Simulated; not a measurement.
**Kick test of a cell of MoW2S6**

The structure comes from a generated guess, relaxed at this level; another structure or a mixture of phases may lie lower.

Level of theory: DFT PBE, scalar-relativistic, plane waves, PAW. Cutoff 420 eV; k points 8×8×6 on the computed 9-atom cell (Γ-centred); Gaussian smearing, width 0.10 eV; no spin polarisation.

The cell below (9 atoms, space group C2/m (No. 12)) is relaxed within its symmetry.

```
CELL_PARAMETERS angstrom
2.77423 -5.05133 0.00143
2.77423 5.05133 0.00143
-1.68784 0.00000 7.05177
ATOMIC_POSITIONS crystal
Mo 0.00000 0.00000 0.00000
W 0.36519 0.63481 0.00000
W 0.63481 0.36519 0.00000
S 0.40082 0.05345 0.20426
S 0.05345 0.40082 0.20426
S 0.74193 0.74193 0.23888
S 0.94655 0.59918 0.79574
S 0.59918 0.94655 0.79574
S 0.25807 0.25807 0.76112
```

For the test it was strained at random (σ = 1.5 % a component), the atoms were moved at random (σ = 0.05 Å), and all was relaxed again on a coarse 4×4×4 mesh (in the run’s order of axes) with 0.20 eV smearing, with no symmetry imposed.

Weakly bound directions are ill-defined at this level, which has no dispersion term. These runs have no spin–orbit coupling, which can matter for W.

Question: What happens?

Answer: It doesn't return. The energy falls by 35 meV/atom on that mesh, the volume changes by 0.5 %, and the end has space group P1 (No. 1) at a loose tolerance. Relaxed again on a 6×6×4 mesh with 0.02 eV smearing, the new structure lies 33 meV/atom below the first (mesh in the axes of the run's cell; the cell below is made exact in the group named). Space group P1 (No. 1), triclinic, a = 5.629 Å, b = 5.629 Å, c = 7.429 Å, α = 76.7°, β = 83.2°, γ = 60.3°. Mo has 6 S at 2.31–2.55 Å and 4 W at 3.01–3.05 Å; W on its first site is surrounded by 6 S at 2.30–2.56 Å, 2 Mo at 3.01–3.05 Å and 2 W at 3.05 Å; W on its second site is surrounded by 6 S at 2.30–2.56 Å, 2 Mo at 3.01–3.05 Å and 2 W at 3.05 Å; around S on its first site lie 2 W at 2.46 Å and 1 Mo at 2.48 Å; 5 more sites not described.

```yaml
crystal:
  lattice:
    - [5.62881, 0.00000, 0.00000]
    - [2.79231, 4.88749, 0.00000]
    - [0.87474, 1.46921, 7.22909]
  atoms:
    - { symbol: Mo, position: [0.05231, 0.94855, 0.99690] }
    - { symbol: W, position: [0.28134, 0.33896, 0.99647] }
    - { symbol: W, position: [0.66215, 0.71977, 0.99636] }
    - { symbol: S, position: [0.66809, 0.38354, 0.83183] }
    - { symbol: S, position: [0.33594, 0.07050, 0.76930] }
    - { symbol: S, position: [0.00045, 0.73471, 0.76927] }
    - { symbol: S, position: [0.66460, 0.95139, 0.21335] }
    - { symbol: S, position: [0.35209, 0.58258, 0.21312] }
    - { symbol: S, position: [0.98304, 0.26999, 0.21340] }
```

Wall-clock times with 9 atoms in the input, where recorded: PBE single point, 2.9 s; PBE cell relaxation (3 runs), 65 s to 2 min each. They ran on 4 threads of Arm Neoverse V2. Launch command: `dft run input.yaml --threads 4 --pin off --max-ram 8192MiB --backend cpu --events-out ev --progress --plain --runs-dir out`. Each time covers all that its run computed. The hosts were shared, so the times are rough. The program was a development build.
